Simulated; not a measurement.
CaH2O2:
```cif
data_H2CaO2
_chemical_formula_sum 'Ca1 H2 O2'
_space_group_name_H-M_alt 'P 1'
_space_group_IT_number 1
_cell_length_a 3.49785
_cell_length_b 3.49785
_cell_length_c 4.61807
_cell_angle_alpha 90.000
_cell_angle_beta 90.000
_cell_angle_gamma 120.000
loop_
_space_group_symop_operation_xyz
  'x, y, z'
loop_
_atom_site_label
_atom_site_type_symbol
_atom_site_fract_x
_atom_site_fract_y
_atom_site_fract_z
_atom_site_occupancy
Ca1 Ca 0.00000 0.00000 0.00000 1
H1 H 0.66667 0.33333 0.54216 1
H2 H 0.33333 0.66667 0.45784 1
O1 O 0.66667 0.33333 0.75391 1
O2 O 0.33333 0.66667 0.24609 1
```

Relaxed with plane-wave PAW LDA. Indices refer to the conventional cell of P-3m1, a = b = 3.498 Å, c = 4.618 Å, α = β = 90.00°, γ = 120.00°.

Question: Simulate the powder diffraction pattern (Cu Kα, λ = 1.54184 Å; lines above 1 %) up to 2θ = 90°.

Answer: Simulated powder pattern, Cu Kα, λ = 1.54184 Å (kinematic, ideal powder, no thermal factors, no anomalous dispersion; the 30 strongest lines at most, above 1 %, up to 2θ = 90°):

```csv
2θ (°),d (Å),I/Imax (%),hkl
19.22,4.618,47,(0001)
29.49,3.029,16,(1 0 -1 0)
35.44,2.533,100,(0 1 -1 1)+(1 0 -1 1)
49.64,1.836,40,(0 1 -1 2)+(1 0 -1 2)
52.31,1.749,30,(1 1 -2 0)
56.24,1.636,14,(1 1 -2 1)
60.11,1.539,1.6,(0003)
61.19,1.515,2.3,(2 0 -2 0)
64.78,1.439,13,(2 0 -2 1)+(0 2 -2 1)
67.14,1.394,1.2,(1 1 -2 2)
68.36,1.372,10,(1 0 -1 3)+(0 1 -1 3)
74.99,1.266,9.6,(2 0 -2 2)+(0 2 -2 2)
83.70,1.156,3.7,(1 1 -2 3)
83.79,1.155,1.8,(0004)
84.65,1.145,1.9,(2 1 -3 0)
87.85,1.111,9.7,(1 2 -3 1)+(2 1 -3 1)
```

The workflow started from a Materials Project entry (that database holds measured and hypothetical structures alike); the Crystallography Open Database files this formula in space group No. 164, but the cells were not matched. Its standing as an ambient phase is unchecked. The cell was relaxed with LDA under the symmetry of its start; whether a distortion lowers the energy is not shown. A crystal of weakly bound layers computed without a dispersion correction: the cell and the soft elastic constants depend strongly on that.

Potentials: the later of the program's two PAW sets.
